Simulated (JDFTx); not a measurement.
SnO2(010) slab cut from bulk SnO2 (space group Pnnm, indices of the conventional cell, lattice of the Materials Project entry mp-550172, not re-optimised): 12 atoms in 12 planes, a 1x1 cell of 15.77 Å² (|a| = 3.241, |b| = 4.867 Å), 9.2 Å between the outermost planes, O outermost, slab composition Sn4O8, cell height 25.2 Å, 6×4×1 k mesh, Fermi smearing 0.003 Ha, no spin polarisation. Whether this polymorph is the ambient one wasn't checked.

Level of theory: PBE, GBRV ultrasoft potentials, plane waves to 20/100 Ha; code: a modified build of JDFTx. Vacuum. The outer atoms relax from bulk positions, keeping the cell's symmetry; the lattice is not PBE's own optimum in this code, and that strain can shift the moves by a few hundredths of an ångström. Input:

```
lattice \
  6.1244133973 0.0000000000 0.0000000000 \
  0.0000000000 9.1965033636 0.0000000000 \
  0.0000000000 0.0000000000 47.6210983406
coords-type Lattice
ion O 0.0000000000 0.6789600000 -0.1820485000 1
ion O 0.0000000000 0.3210400000 -0.1029515000 1
ion O 0.5000000000 0.8210400000 -0.0870485000 1
ion O 0.5000000000 0.1789600000 -0.0079515000 0
ion O 0.0000000000 0.6789600000 0.0079515000 0
ion O 0.0000000000 0.3210400000 0.0870485000 1
ion O 0.5000000000 0.8210400000 0.1029515000 1
ion O 0.5000000000 0.1789600000 0.1820485000 1
ion Sn 0.5000000000 0.5000000000 -0.1425000000 1
ion Sn 0.0000000000 0.0000000000 -0.0475000000 0
ion Sn 0.5000000000 0.5000000000 0.0475000000 0
ion Sn 0.0000000000 0.0000000000 0.1425000000 1
ion-species pseudo/o_pbe_v1.2.upf
ion-species pseudo/sn_pbe_v1.4.upf
elec-cutoff 20 100
elec-ex-corr gga-PBE
coulomb-interaction Slab 001
coulomb-truncation-embed 0 0 0
kpoint-folding 6 4 1
elec-smearing Fermi 0.003
lcao-params 10
elec-n-bands 61
converge-empty-states yes
electronic-scf nIterations 100 energyDiffThreshold 1e-07
ionic-minimize nIterations 10 energyDiffThreshold 1e-5 knormThreshold 4e-4
dump-name vac.$VAR
dump End State Ecomponents EigStats BandEigs Forces ElecDensity IonicPositions Fillings Kpoints Dtot
```

Problem. How far do the free atoms of the upper face move along the normal, and how much energy is released?

Solution. O (atom 8) 0.13 Å, Sn (atom 12) 0.04 Å, O (atom 7) 0.12 Å, O (atom 6) -0.04 Å (positive: outward). The free energy falls by 0.564 eV per cell, 287 mJ/m².
